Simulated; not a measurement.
**PaFe in the CsCl-type structure**

The computed numbers are results of PBE with spin–orbit coupling (two-component spinors) in a plane-wave PAW code at 420 eV, 10×10×10 k-mesh, Gaussian smearing of 0.05 eV; PAW files: the program's generated set soft_2.

```yaml
crystal:
  lattice:
    - [3.31599, 0.00000, 0.00000]
    - [0.00000, 3.31599, 0.00000]
    - [0.00000, 0.00000, 3.31599]
  atoms:
    - { symbol: Pa, position: [0.00000, 0.00000, 0.00000] }
    - { symbol: Fe, position: [0.50000, 0.50000, 0.50000] }
```

This is a trial structure made by placing the elements on a prototype's sites, so it needn't be the stable form.

Starting moments (μB, in the order of the atoms): -2.0, 2.5. Spin axis [111].

The run ends ferrimagnetic, with site spin moments Pa -0.32; Fe 0.84 μB.

The pressure at this geometry is 0.2 GPa.

Task: Which orbitals carry the states at the Fermi level, and how many states are there?

Result: Within 0.1 eV of it: Pa 5f 48 %, Fe 3d 25 %, Pa 6d 22 % (shares among the projected shells; no valence p shell of Pa is among them; no valence p shell of Fe is among them). The density of states at the Fermi level is about 3.5 states/eV per cell, averaged over 0.3 eV.

Density of states (tetrahedra, averaged over 0.4 eV; states/eV per cell of 2 atoms; energy in eV from the Fermi level; projections on Löwdin-orthogonalised atomic orbitals, summed over sites):

```
    E  total  Fe 3d  Pa 5f j=7/2  Pa 5f j=5/2  Pa 6d  Pa 7s
-6.05    0.0    0.0          0.0          0.0    0.0    0.0
-5.65    0.1    0.0          0.0          0.0    0.0    0.0
-5.25    0.1    0.0          0.0          0.0    0.0    0.1
-4.85    0.2    0.0          0.0          0.0    0.1    0.1
-4.45    0.5    0.1          0.0          0.0    0.3    0.1
-4.05    0.9    0.1          0.0          0.0    0.5    0.1
-3.65    1.9    0.4          0.0          0.0    0.9    0.2
-3.25    2.2    0.7          0.1          0.1    0.9    0.2
-2.85    3.0    1.4          0.1          0.1    1.1    0.2
-2.45    3.0    1.5          0.2          0.1    1.0    0.1
-2.05    3.0    1.9          0.1          0.1    0.7    0.0
-1.65    4.0    2.8          0.2          0.1    0.6    0.1
-1.25    4.7    3.5          0.2          0.3    0.4    0.0
-0.85    4.6    3.2          0.3          0.4    0.4    0.0
-0.45    2.3    1.1          0.3          0.4    0.4    0.0
-0.05    3.3    0.9          0.5          0.9    0.7    0.1
 0.35    4.8    1.0          0.9          2.0    0.8    0.1
 0.75    3.7    0.7          0.9          1.6    0.4    0.1
 1.15    7.3    1.1          1.6          3.4    1.0    0.1
 1.55    8.5    1.3          3.3          2.8    0.9    0.0
 1.95    6.7    0.9          3.8          1.1    0.8    0.0
 2.35    6.1    0.5          4.0          0.6    0.7    0.1
```

Of the 1.66 f electrons on Pa, 0.88 have j = 5/2 and 0.78 have j = 7/2, a share of 53 % in j = 5/2. Without spin–orbit coupling the share would be 6/14 = 43 %, in the jj limit 100 %, so the shell stands 17 % of the way to jj coupling.

Site moments are of spin, integrated over Gaussian weights of 0.5 Å, which gives about a tenth less on f atoms than spheres do.

On the Pa 5f shell the spin moment is 0.35 μB and the orbital moment 0.10 μB, opposed to it, 0.25 μB net (projected on atomic orbitals, along the moments' axis).

Of two timed runs behind this (inputs of 2 atoms), the shorter needed 20 s of wall time and the longer 1.8 min, on 2 threads (processor not recorded). For example: PBE single point with spin-orbit coupling, 1.8 min. The program was a development build.
